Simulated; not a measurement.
NbC (rock salt)

```
NbC
1.0
    0.00000     2.24093     2.24093
    2.24093     0.00000     2.24093
    2.24093     2.24093     0.00000
C Nb
1 1
Cartesian
  0.00000   0.00000   0.00000
  2.24093   2.24093   2.24093
```

The slice is a {110} plane (indices of the conventional cell) through the point (0.000, 0.000, 0.000) (fractional), spanned by u = [100] and v = [1 -1 -1] in vectors of this cell: u (3.17 Å) and v (4.48 Å, at 90° to u). It covers one period; positions are fractions (u, v).

Method: r2SCAN (plane waves to 500 eV, PAW, scalar-relativistic). k mesh 18×18×18. Near the nuclei the fields are pseudised (PAW); where an atom keeps semicore shells as valence, they peak there. NbC is run without spin polarisation. NbC was relaxed with its symmetry unable to fall.

Three fields on this plane, each scaled to ten steps between its own extremes (0 low, 9 high; the total valence density on a logarithmic scale, the potential cut 8 eV below its top; x marks points blanked near nuclei; v = 0 in the bottom row):

Map A
```
|xxxxxxx9743223479xxxxxx|
|xxxxxxx9742222479xxxxxx|
|xxxxxx986421124689xxxxx|
|xxxxxx975321123579xxxxx|
|xxxxx98643111134689xxxx|
|xxx887653211112356788xx|
|55554443211001123444555|
|22111111110000111111112|
|22110000000000000000112|
|xxx320000000000000023xx|
|xxxxx20000011000002xxxx|
|xxxxxx200001100002xxxxx|
|xxxxxx410011110014xxxxx|
|xxxxxxx2001111002xxxxxx|
|xxxxxxx2001221002xxxxxx|
|xxxxxxx3001221003xxxxxx|
|xxxxxxx2001221002xxxxxx|
|xxxxxxx2001111002xxxxxx|
|xxxxxx410011110014xxxxx|
|xxxxxx200001100002xxxxx|
|xxxxx20000011000002xxxx|
|xxx320000000000000023xx|
|22110000000000000000112|
|22111111110000111111112|
|55554443211001123444555|
|xxx887653211112356788xx|
|xxxxx98643111134689xxxx|
|xxxxxx975321123579xxxxx|
|xxxxxx986421124689xxxxx|
|xxxxxxx9742222479xxxxxx|
|xxxxxxx9743223479xxxxxx|
|xxxxxxx9753223579xxxxxx|
```

Map B
```
|xxxxxxx6787777876xxxxxx|
|xxxxxxx7888778887xxxxxx|
|xxxxxx688888888886xxxxx|
|xxxxxx789988889987xxxxx|
|xxxxx78999999999987xxxx|
|xxx467899999999998764xx|
|12345788999999998875432|
|00013567899999987653100|
|00000246789999876420000|
|xxx000146899998641000xx|
|xxxxx00147899874100xxxx|
|xxxxxx003678876300xxxxx|
|xxxxxx001478874100xxxxx|
|xxxxxxx0046776400xxxxxx|
|xxxxxxx0036776300xxxxxx|
|xxxxxxx0036776300xxxxxx|
|xxxxxxx0036776300xxxxxx|
|xxxxxxx0046776400xxxxxx|
|xxxxxx001478874100xxxxx|
|xxxxxx003678876300xxxxx|
|xxxxx00147899874100xxxx|
|xxx000146899998641000xx|
|00000246789999876420000|
|00013567899999987653100|
|12345788999999998875432|
|xxx467899999999998764xx|
|xxxxx78999999999987xxxx|
|xxxxxx789988889987xxxxx|
|xxxxxx688888888886xxxxx|
|xxxxxxx7888778887xxxxxx|
|xxxxxxx6787777876xxxxxx|
|xxxxxxx6777777776xxxxxx|
```

Map C
```
|xxxxxxx7543223457xxxxxx|
|xxxxxxx6532222356xxxxxx|
|xxxxxx754322223457xxxxx|
|xxxxxx653211112356xxxxx|
|xxxxx65432100123456xxxx|
|xxx765432100001234567xx|
|87765432100000012345677|
|77765432100000012345677|
|99876432100000012346789|
|xxx986421000000124689xx|
|xxxxx85321100112358xxxx|
|xxxxxx753211112357xxxxx|
|xxxxxx964221122469xxxxx|
|xxxxxxx7532222357xxxxxx|
|xxxxxxx8533223358xxxxxx|
|xxxxxxx9543223459xxxxxx|
|xxxxxxx8533223358xxxxxx|
|xxxxxxx7532222357xxxxxx|
|xxxxxx964221122469xxxxx|
|xxxxxx753211112357xxxxx|
|xxxxx85321100112358xxxx|
|xxx986421000000124689xx|
|99876432100000012346789|
|77765432100000012345677|
|87765432100000012345677|
|xxx765432100001234567xx|
|xxxxx65432100123456xxxx|
|xxxxxx653211112356xxxxx|
|xxxxxx754322223457xxxxx|
|xxxxxxx6532222356xxxxxx|
|xxxxxxx7543223457xxxxxx|
|xxxxxxx7543223457xxxxxx|
```

Question: Assign the maps to these fields: electron localisation function (ELF); valence electron density; electrostatic potential energy of an electron, from the cell's mean.

Answer: A is the electron localisation function (ELF); B is the electrostatic potential energy of an electron, from the cell's mean; C is the valence electron density.
